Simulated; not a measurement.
# From formation energies to a reaction energy: La2Hf2O

All numbers below come from DFT PBE, scalar-relativistic, plane waves, PAW. All cells share a 420 eV cutoff and Γ-centred k meshes spaced at most about 0.3 Å⁻¹ (about 0.25 or finer for metals, 2π included). No spin polarisation.

Energies over the elements count from the elements' standard structures at the same level (O₂ as a molecule), with no fitted energy shifts.

All energies are static (0 K, no zero-point motion). These runs have no spin–orbit coupling, which can matter for Hf.

A trial structure of La2Hf2O (reached from: random cell; relaxed: space group P4/mmm (No. 123), a = 4.542 Å, c = 5.415 Å) has a formation energy of -0.834 eV/atom. At its composition the lowest mixture among the elements and 6 reference phases computed alike (others may be missing) consists of these:

```tsv
phase	source	ΔE_f (eV/atom)
La (solid)	element	0.000
Hf (solid)	element	-0.001
La2O3 (Ia-3)	COD	-3.419
```

The lowest database cell of Hf (-0.001) lies slightly below the reference, hence the non-zero entry.

Question: Write the balanced decomposition and find its energy per atom, per formula unit and per mole of formula units.

Answer: Balancing La, Hf and O gives 3 La2Hf2O → 4 La + 6 Hf + La2O3. The left side holds 15 atoms, and the products take 4/15 (La), 6/15 (Hf) and 5/15 (La2O3) of them. The mixture therefore lies at 4/15 × (0.000) + 6/15 × (-0.001) + 5/15 × (-3.419) = -1.140 eV/atom. The reaction energy is -1.140 − (-0.834) = -0.306 eV/atom. Times 5 atoms that is -1.530 eV per La2Hf2O, and times 96.485 it is -148 kJ per mole of La2Hf2O. Decomposition is downhill, so the trial structure is unstable against this mixture.
